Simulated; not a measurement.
**Energy landscape near a CaCoSi structure**

Theory: DFT PBE, scalar-relativistic, plane waves, PAW.

Settings: cutoff 420 eV, Γ-centred mesh 10×10×6 on the computed 6-atom cell, Gaussian smearing of 0.10 eV; no spin polarisation.

Reference cell:

```
CELL_PARAMETERS angstrom
3.87901 0.00000 0.00000
0.00000 3.87901 0.00000
0.00000 0.00000 7.58325
ATOMIC_POSITIONS crystal
Ca 0.00000 0.50000 0.31376
Ca 0.50000 0.00000 0.68624
Co 0.00000 0.00000 0.00000
Co 0.50000 0.50000 0.00000
Si 0.00000 0.50000 0.84661
Si 0.50000 0.00000 0.15339
```

Each variant moves atoms of this cell by the vectors given, if any (Å), and then applies a symmetric strain (tensor components, Cartesian axes). The reference cell isn't relaxed at this level. Energies are per atom at zero smearing, counted from the lowest variant. Pressure is positive in compression.

1. strain (xx yy zz yz xz xy, %) -4.33 -4.33 4.67 0.00 0.00 0.00; moves: Ca1 (0.000, 0.000, -0.188); Ca2 (0.000, 0.000, 0.409); Co3 (0.000, 0.000, 0.073); Co4 (0.000, 0.000, 0.073); Si5 (0.000, 0.000, 0.034); Si6 (0.000, 0.000, -0.401)
2. strain (xx yy zz yz xz xy, %) -1.19 -1.19 0.31 0.00 0.00 0.00; moves: Ca1 (0.000, 0.000, -0.433); Ca2 (0.000, 0.000, 0.433); Si5 (0.000, 0.000, -0.006); Si6 (0.000, 0.000, 0.006)
3. strain (xx yy zz yz xz xy, %) -3.49 -3.49 -0.49 0.00 0.00 0.00; moves: Ca1 (0.000, 0.000, -0.171); Ca2 (0.000, 0.000, 0.171); Si5 (0.000, 0.000, 0.196); Si6 (0.000, 0.000, -0.196)

```csv
result,ΔE (meV/atom),P (GPa),largest force (eV/Å)
A,230.9,25.38,6.48
B,45.4,22.45,3.65
C,0.0,14.46,2.80
```

(1) Which variant gave which result?

Spin polarisation was left out, and a magnetic state may lie lower.

Results:

(1) A is 1, B is 3, C is 2.

Cost: 3 runs of about 1.9 core-minutes in all, on Arm Neoverse V1 (shared hosts).